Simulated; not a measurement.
MgSe (zinc blende, space group No. 216), a = 5.9469 Å, b = 5.9469 Å, c = 5.9469 Å, α = 90.00°, β = 90.00°, γ = 90.00°; the cell used has 2 atoms.

Relaxed with r²SCAN.

Q: Decompose the optical modes at the zone centre into irreducible representations, and say which are infrared and Raman allowed.

A: Point group -43m: Γ_opt = T2. Infrared: T2. Raman: T2.

Q: Assign frequencies (DFPT, plane-wave PAW r²SCAN; without the LO–TO term).

A: T2 273 cm⁻¹.

Space group F-43m (zinc blende). The cell is a constructed one: a structure type filled with these elements; the Crystallography Open Database copy checked does not list it. COD files the formula under space group No. 225, so this cell is another polymorph or a model. Its standing as an ambient phase is unchecked. The r²SCAN relaxation kept the symmetry of its start; phonons on a q-mesh show no instability.

Potentials: the later of the program's two PAW sets.
